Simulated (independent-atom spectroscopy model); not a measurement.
Simulated survey. Each area is atoms × Dirac-Hartree-Slater cross section × dipole angular factor (unpolarised light) × TPP-2M mean free path, with flat transmission and tabulated elemental binding energies, so there are no chemical shifts. The TPP-2M gap parameter is set to 0, which shortens the paths if the solid is an insulator. At this photon energy non-dipole terms are ignored and TPP-2M is extrapolated. Listed are full shells bound by more than 14 eV, with kinetic energy above 150 eV and area above 1 % of the strongest (a doublet is listed only if both partners pass the cuts on binding and kinetic energy, and then whole if its stronger partner passes 1 %); Auger lines and the 2s levels of N, O and F are left out, and shallow levels are bands in real solids. Conditions: photon energy 5414.7 eV, 54.7° between source and analyser; density 6.169 g/cm³.

Q: Every element of the compound shows at least one peak. Which elements are present, and in what ratio?

| binding energy (eV) | relative intensity |
| --- | --- |
| 22.0 | 5.8 |
| 32.0 | 2.5 |
| 88.6 | 10.4 |
| 91.4 | 5.6 |
| 99.2 | 1.2 |
| 99.8 | 0.61 |
| 127.7 | 16.2 |
| 133.0 | 11.8 |
| 139.8 | 14.1 |
| 149.7 | 7.3 |
| 257.0 | 26.5 |
| 284.0 | 14.8 |
| 360.0 | 13.8 |
| 1021.8 | 72.2 |
| 1044.9 | 38.7 |
| 1127.5 | 76.5 |
| 1158.6 | 55.4 |
| 1196.2 | 79.3 |
| 1481.0 | 100.0 |
| 1614.0 | 53.2 |
| 1800.0 | 41.9 |
| 1839.0 | 86.6 |

In this model the signal per atom, relative to the largest, is 1.00 for the peak at 1481.0, 0.397 for the peak at 1196.2, 0.433 for the peak at 1839.0.

A: EuZn₂Si₂. Assignments: 22.0 Eu 5p, 32.0 Eu 5s, 88.6 Zn 3p3/2, 91.4 Zn 3p1/2, 99.2 Si 2p3/2, 99.8 Si 2p1/2, 127.7 Eu 4d5/2, 133.0 Eu 4d3/2, 139.8 Zn 3s, 149.7 Si 2s, 257.0 Eu 4p3/2, 284.0 Eu 4p1/2, 360.0 Eu 4s, 1021.8 Zn 2p3/2, 1044.9 Zn 2p1/2, 1127.5 Eu 3d5/2, 1158.6 Eu 3d3/2, 1196.2 Zn 2s, 1481.0 Eu 3p3/2, 1614.0 Eu 3p1/2, 1800.0 Eu 3s, 1839.0 Si 1s. Intensity over signal per atom gives Eu 100.0/1.00 ≈ 100, Zn 79.3/0.397 ≈ 200, Si 86.6/0.433 ≈ 200, in the ratio 1 : 2 : 2.
